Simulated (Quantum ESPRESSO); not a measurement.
Na₂MoO₄, space group Fd-3m (No. 227):

```xyz
14
Lattice="0.0000 4.5156 4.5156 4.5156 0.0000 4.5156 4.5156 4.5156 0.0000" Properties=species:S:1:pos:R:3 pbc="T T T"
Na     5.6445     5.6445     5.6445
Na     5.6445     3.3867     3.3867
Na     3.3867     3.3867     5.6445
Na     3.3867     5.6445     3.3867
Mo     0.0000     0.0000     0.0000
Mo     2.2578     2.2578     2.2578
O      3.2811     3.2811     3.2811
O      8.0080     5.5389     5.5389
O      5.7502     5.7502     3.2811
O      5.5389     8.0080     5.5389
O      3.2811     5.7502     5.7502
O      8.0080     8.0080     8.0080
O      5.7502     3.2811     5.7502
O      5.5389     5.5389     8.0080
```
The cell comes from the Materials Project (a computed structure). It is Na2MoO4 in Fd-3m; whether this form has been observed was not checked. Stability against distortions was not tested. Forces on the atoms reach 0.15 eV/Å at this level. The run has no spin polarisation.

```json
[
 {"site": "Na", "Wyckoff letter": "c", "site symmetry": "-3m"},
 {"site": "Mo", "Wyckoff letter": "b", "site symmetry": "-43m"},
 {"site": "O", "Wyckoff letter": "e", "site symmetry": "3m"}
]
```

Cores are frozen. Against all-electron runs on small test molecules, this scheme's |Vzz| missed by −2 to +6 % on O. Na had no test against all-electron runs.

Problem. Where does symmetry force the field gradient to vanish or to be axial, and what does a PBE PAW density (pw.x of a modified build of Quantum ESPRESSO, JTH datasets) with the all-electron reconstruction of Petrilli and co-workers give?

Solution. 
```csv
site,by symmetry,Vzz (a.u.),η_Q
Na,"axial, η = 0 (an axis of order 3 or more)",0.104,0.00
Mo,vanishes (cubic site),0,–
O,"axial, η = 0 (an axis of order 3 or more)",0.225,0.00
```
